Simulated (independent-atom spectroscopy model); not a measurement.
Simulated ion backscattering from a thin film (Rutherford cross sections with L'Ecuyer screening, mean atomic weights, no energy loss or resonances); ideal resolution, and atoms about as light as the ion give no peak. Conditions: 1.5 MeV ⁴He ions, scattering angle 150°.

Question: Which composition gives this spectrum?

| energy (keV) | relative intensity |
| --- | --- |
| 1265 | 32.7 |
| 1306 | 100.0 |

In this model the signal per atom, relative to the largest, is 0.655 for the peak at 1265, 1.00 for the peak at 1306.

A. SrAg₂
B. Sr₇Ag₃
C. SrAg
D. Sr₃Ag₂

Answer: A. Assignments: 1265 Sr, 1306 Ag. Intensity over signal per atom gives Sr 32.7/0.655 ≈ 50, Ag 100.0/1.00 ≈ 100, in the ratio 1 : 2.
